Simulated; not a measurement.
Rigid (001) slab of Ta2C, space group P-3m1 (No. 164):

```
CELL_PARAMETERS angstrom
3.12161 0.00000 0.00000
-1.56081 2.70339 0.00000
0.00000 0.00000 24.47107
ATOMIC_POSITIONS crystal
Ta 0.66667 0.33333 0.34735
C 0.00000 0.00000 0.39862
Ta 0.33333 0.66667 0.44990
Ta 0.66667 0.33333 0.55200
C 0.00000 0.00000 0.60284
Ta 0.33333 0.66667 0.65240
```

Computed with an electronic-structure code, DFT PBE, scalar-relativistic, plane waves, PAW. Settings: cutoff 420 eV, Γ-centred mesh 9×9×1 on the computed 7-atom cell, Gaussian smearing of 0.10 eV; no spin polarisation. The cell repeats along c with a dipole correction in the vacuum.

An adatom of N is held over the places (i/4, j/4) of the 1×1 surface cell, counted from the highest atom (Ta), and only its height relaxes; one adatom per 8.4 Å². This grid misses the threefold hollows of the hexagonal cell, which often bind best.

Question: What is the energy landscape, counted from the lowest point of this grid?

Answer: Energies in eV:

```
i j=0   j=1   j=2   j=3
0  2.49  1.73  0.05  1.73
1  1.73  1.73  0.00  0.00
2  0.05  0.30  0.05  0.00
3  1.73  0.30  0.30  1.73
```

Heights over the highest slab atom in Å:

```
i j=0   j=1   j=2   j=3
0  1.83  1.65  1.19  1.65
1  1.65  1.65  1.21  1.21
2  1.19  1.22  1.19  1.21
3  1.65  1.22  1.22  1.65
```

Spin–orbit coupling is left out, which can shift energies with elements as heavy as these. Spin polarisation was left out, and a magnetic state may lie lower.

Wall time of the runs, where recorded: PBE cell relaxation (3 atoms), 67 s; PBE relaxation (6 runs, 6 to 7 atoms), 23 s to 3.7 min each. They ran on one thread of Intel Xeon 6975P-C (Granite Rapids) or Intel Xeon Platinum 8488C (Sapphire Rapids), where recorded. Each time covers all that its run computed. Some hosts were shared, so the times are rough. The program was a development build.
